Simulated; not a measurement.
A starting guess for PtSe₂:

```xyz
6
Lattice="5.0740 0.0000 0.0000 0.0000 6.1928 0.0000 0.0000 0.0000 3.8659" Properties=species:S:1:pos:R:3 pbc="T T T"
Pt     0.0000     0.0000     0.0000
Pt     2.5370     3.0964     1.9330
Se     1.0168     2.3452     0.0000
Se     3.5538     0.7512     1.9330
Se     1.5202     5.4416     1.9330
Se     4.0572     3.8476     0.0000
```

Problem. What pressure and largest force component does PBE (plane waves, PAW) find here?

Solution. 5.9 GPa and 0.47 eV/Å.

Problem. Cell and atoms are relaxed under the start's symmetry. What changes?

Solution. The volume grows by 5.8 % and the energy changes by -52 meV/atom; space group Pnnm. Structure at the end of this first relaxation, on a coarse k-mesh:
```xyz
6
Lattice="5.4541 0.0000 0.0000 0.0000 6.0154 0.0000 0.0000 0.0000 3.9165" Properties=species:S:1:pos:R:3 pbc="T T T"
Pt     0.0000     0.0000     0.0000
Pt     2.7270     3.0077     1.9582
Se     1.2799     2.2498     0.0000
Se     4.0069     0.7579     1.9582
Se     1.4472     5.2574     1.9582
Se     4.1742     3.7656     0.0000
```

A made-up cell: these elements were put on the sites of a structure type; neither database checked (COD, Materials Project) lists it. COD files the formula under space group No. 164, so this cell is another polymorph or a model. Its standing as an ambient phase is unchecked. Symmetry was held in the PBE relaxation; its stability against distortions is not shown here. The run is not spin-polarised. Spin–orbit coupling is left out wherever it is not named.

Potentials: the later of the program's two PAW sets.
